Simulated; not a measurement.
C (single graphene sheet in a periodic cell with vacuum, space group P6/mmm)

```yaml
crystal:
  lattice:
    - [2.45535, 0.00000, 0.00000]
    - [-1.22768, 2.12640, 0.00000]
    - [0.00000, 0.00000, 19.99657]
  atoms:
    - { symbol: C, position: [0.66667, 0.33333, 0.00000] }
    - { symbol: C, position: [0.33333, 0.66667, 0.00000] }
```

Equation-of-state scan: isotropic scaling of the cell above, V₀ being its volume. Symmetry pins the atoms to their sites.

Calculation: r2SCAN+rVV10 (plane waves to 500 eV, PAW, scalar-relativistic). k mesh 15×15×2 (Γ-centred), Fermi-Dirac smearing 0.05 eV. The energy includes the smearing's −TS. Compression counts positive. With the shape held, the modulus is that of even scaling; a crystal free to change shape is softer. C was relaxed with its symmetry unable to fall. The sheet's periodic images lie about 20 Å apart, so most of the volume is vacuum: V₀, B₀ and the pressure depend on the chosen cell height and aren't properties of bulk carbon. The energy changes come from stretching and compressing the sheet in its plane. The zero of ΔE is the relaxed starting cell. The last digit holds for this mesh only.

```tsv
V (Å³/atom)	ΔE (meV/atom)
43.849	260.1
45.937	withheld
48.025	56.9
50.113	13.4
52.202	0.0
54.290	11.8
56.378	44.5
58.466	94.7
60.554	159.4
```

Question: Fit a third-order Birch-Murnaghan form (E₀, V₀, B₀, B₀′ free) to the given rows and predict ΔE at V = 45.937.

Answer: Least squares on the 8 given rows: ΔE = E₀ + (9V₀B₀/16)·y²·[2 + (B₀′ − 4)y], y = (V₀/V)^(2/3) − 1, with V₀ = 52.204 Å³/atom, B₀ = 48.00 GPa (160.2 GPa = 1 eV/Å³; the term in eV is multiplied by 1000), B₀′ = 3.55, E₀ = 0.04 meV/atom; root-mean-square residual 0.02 meV/atom. At 45.937 the fit gives 136.6 meV/atom; the calculation gives 136.6 meV/atom, the same to the digits shown. For the pressure the fit gives 7.7 GPa against the computed 7.7 GPa.

(Under strain, the slope of the energy per volume gives the stress and its curvature an elastic modulus.)
